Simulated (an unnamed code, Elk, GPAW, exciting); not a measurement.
# Pb: programs and potentials compared

```xyz
1
Lattice="-1.9797 1.9797 1.9797 1.9797 -1.9797 1.9797 1.9797 1.9797 -1.9797" Properties=species:S:1:pos:R:3 pbc="T T T"
Pb    0.0000    0.0000    0.0000
```

This isn't the form of Pb at room conditions, which is fcc.

Alike in all runs: task equation of state; functional PBEsol; k mesh 9 × 9 × 9; occupations fermi-dirac, width 0.05 eV; no spin polarisation; no spin-orbit coupling.

```json
{"program and potentials": "unnamed code, unnamed-code PAW", "plane-wave cutoff (eV)": "420", "notes": "potentials made for PBE, which the unnamed code adapts in part", "equilibrium volume (Å³/atom)": "29.65", "bulk modulus (GPa)": "48.9"}
{"program and potentials": "exciting, all-electron LAPW+lo, shipped species files, valence relativity iora*", "plane-wave cutoff (eV)": "-", "notes": "-", "equilibrium volume (Å³/atom)": "29.67", "bulk modulus (GPa)": "48.9"}
{"program and potentials": "Elk, all-electron APW+lo, large basis", "plane-wave cutoff (eV)": "-", "notes": "-", "equilibrium volume (Å³/atom)": "29.68", "bulk modulus (GPa)": "48.7"}
{"program and potentials": "unnamed code, all-electron LAPW, scalar-relativistic", "plane-wave cutoff (eV)": "-", "notes": "-", "equilibrium volume (Å³/atom)": "29.65", "bulk modulus (GPa)": "48.9"}
{"program and potentials": "GPAW, PAW data sets generated for this functional", "plane-wave cutoff (eV)": "600", "notes": "-", "equilibrium volume (Å³/atom)": "29.48", "bulk modulus (GPa)": "49.7"}
```

The equilibrium volume spans 29.48 (GPAW, PAW data sets generated for this functional) to 29.68 Å³/atom (Elk, all-electron APW+lo, large basis), with all-electron results at 29.65 to 29.68. The bulk modulus spans 48.7 (Elk, all-electron APW+lo, large basis) to 49.7 GPa (GPAW, PAW data sets generated for this functional), with all-electron results at 48.7 to 48.9. For a metal such a mesh isn't converged, which the comparison doesn't need.

Differences between rows come from potentials, basis sets and numerical settings, since the functional is the same but for its coding. Runs on potential files found faulty are left out.

Wall time of the runs, where recorded: PBEsol equation of state in the unnamed code (2 runs), 11 to 22 s each on one thread. They ran on various Arm Neoverse and Intel Xeon processors. The times give a sense of scale. The hosts were shared, and the unnamed code was a development build.
